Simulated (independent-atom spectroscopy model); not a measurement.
X-ray reflectivity of Bi₂Se₃ / Si

Simulated: specular X-ray reflectivity by Parratt recursion with Névot-Croce roughness and Henke factors; no beam divergence or background; θ is the grazing angle of incidence, not 2θ. Photon energy 10000 eV; layers from the top.

```csv
layer,density (g/cm³),thickness (nm),roughness of its top (nm)
Bi₂Se₃,5.87,8.15,0.53
Si,2.33,substrate,0.26
```

```csv
θ (°),log₁₀ R
0.1,-0.02
0.15,-0.04
0.2,-0.24
0.25,-0.50
0.3,-0.81
0.35,-1.20
0.4,-1.68
0.45,-2.32
0.5,-3.02
0.55,-2.89
0.6,-2.67
0.65,-2.63
0.7,-2.72
0.75,-2.92
0.8,-3.25
0.85,-3.77
0.9,-4.50
0.95,-4.28
1,-3.90
1.05,-3.75
1.1,-3.75
1.15,-3.87
1.2,-4.11
1.25,-4.52
1.3,-5.31
1.35,-6.02
1.4,-5.02
1.45,-4.70
1.5,-4.60
1.55,-4.64
1.6,-4.79
1.65,-5.08
1.7,-5.58
1.75,-6.51
1.8,-6.13
1.85,-5.61
1.9,-5.41
1.95,-5.36
2,-5.43
2.05,-5.61
```

The reflectivity stays below one half from 0.25° on. Away from its ends the grid shows 4 minima deeper than 0.02 in log₁₀ R, and log₁₀ R is -5.6 at 2.05°.
